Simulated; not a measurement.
## Is this MgCdS2 structure a true minimum?

It was reached by relaxing an invented guess, and it needn't be the stable form of this composition.

The calculation used DFT PBE, scalar-relativistic, plane waves, PAW. Settings: cutoff 420 eV, Γ-centred mesh 12×12×4 on the computed 4-atom cell, Gaussian smearing of 0.02 eV; no spin polarisation.

The cell below (4 atoms, space group P3m1 (No. 156)) is relaxed within its symmetry.

```cif
data_structure
_symmetry_space_group_name_H-M 'P 1'
_symmetry_Int_Tables_number 1
_cell_length_a 4.1229
_cell_length_b 4.1229
_cell_length_c 6.6734
_cell_angle_alpha 90.000
_cell_angle_beta 90.000
_cell_angle_gamma 120.000
_cell_volume 98.24
loop_
_atom_site_label
_atom_site_type_symbol
_atom_site_fract_x
_atom_site_fract_y
_atom_site_fract_z
_atom_site_occupancy
Mg1 Mg 0.66667 0.33333 0.49563 1
Cd1 Cd 0.33333 0.66667 0.00193 1
S1 S 0.33333 0.66667 0.38634 1
S2 S 0.66667 0.33333 0.86610 1
```

For the test a repeat of it with 8 atoms (edges 4.12, 6.67, 7.14 Å) was strained at random (σ = 1.5 % a component), the atoms were moved at random (σ = 0.05 Å), and all was relaxed again on a coarse 4×2×2 mesh (in the run’s order of axes) with 0.10 eV smearing, with no symmetry imposed.

Question: Does it come back?

Answer: It returns, within 1 meV/atom of the unmoved cell on that mesh and with the same symmetry when read at 0.1 Å (Cm at 0.01 Å, so small strains and shifts remain). No instability shows in this cell; modes of other wave vectors, which need another repeat, aren't tested.

Wall-clock times, where recorded: PBE single point (8 atoms), 2.1 s; PBE cell relaxation (2 runs, 4 to 8 atoms), 12 to 17 s each. They ran on one thread of AMD EPYC 9R45 (Zen 5). Launch command: `dft run input.yaml --threads 1 --pin off --max-ram 2560MiB --backend cpu --events-out ev --progress --plain --runs-dir out`. The times give a sense of scale, and aren't a controlled comparison. The hosts were shared, and the program was a development build.
